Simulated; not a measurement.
K$_{3}$AuO (anti-perovskite)

```cif
data_AuK3O
_chemical_formula_sum 'K3 Au1 O1'
_space_group_name_H-M_alt 'Pm-3m'
_space_group_IT_number 221
_space_group_name_Hall '-P 4 2 3'
_cell_length_a 5.22439
_cell_length_b 5.22439
_cell_length_c 5.22439
_cell_angle_alpha 90.000
_cell_angle_beta 90.000
_cell_angle_gamma 90.000
loop_
_atom_site_label
_atom_site_type_symbol
_atom_site_symmetry_multiplicity
_atom_site_Wyckoff_symbol
_atom_site_fract_x
_atom_site_fract_y
_atom_site_fract_z
_atom_site_occupancy
K1 K 3 c 0.00000 0.50000 0.50000 1
Au1 Au 1 a 0.00000 0.00000 0.00000 1
O1 O 1 b 0.50000 0.50000 0.50000 1
```

This relaxed cell (volume V₀) is scaled evenly in all directions, its shape held. Symmetry pins the atoms to their sites.

Calculation: r2SCAN (plane waves to 500 eV, PAW, scalar-relativistic). k mesh 7×7×7 (Γ-centred), Fermi-Dirac smearing 0.05 eV. E stands for the smeared free energy. Compression counts positive. K3AuO is run without spin polarisation and with no Hubbard U. K3AuO was relaxed with its symmetry unable to fall. Spin-orbit coupling is left out, though Au is heavy. ΔE is measured from the relaxed starting cell.

| a (Å) | ΔE (kJ/mol of atoms) | P (GPa) |
|---|---|---|
| 5.0441 | 2.26 | 2.91 |
| 5.0750 | 1.51 | 2.30 |
| 5.1056 | 0.94 | 1.75 |
| 5.1358 | 0.51 | 1.25 |
| 5.1657 | 0.22 | 0.79 |
| 5.1952 | 0.05 | 0.37 |
| 5.2244 | 0.00 | -0.01 |
| 5.2533 | 0.05 | -0.36 |
| 5.2818 | 0.20 | -0.67 |
| 5.3101 | 0.43 | -0.96 |
| 5.3380 | 0.75 | -1.22 |
| 5.3657 | 1.13 | -1.46 |
| 5.3930 | 1.58 | -1.68 |

Summary:

Pressure at the smallest volume: 2.91 GPa
Energy cost of the largest compression: 23.4 meV/atom
Energy cost of the largest expansion: 16.4 meV/atom
Bulk modulus B₀ (third-order Birch-Murnaghan fit): 21.8 GPa
Pressure derivative B₀′ (fit): 4.5
Equilibrium volume of the fit: 28.51 Å³/atom
Pressure for 5 % compression (fit): 1.3 GPa

(Under strain, the slope of the energy per volume gives the stress and its curvature an elastic modulus.)
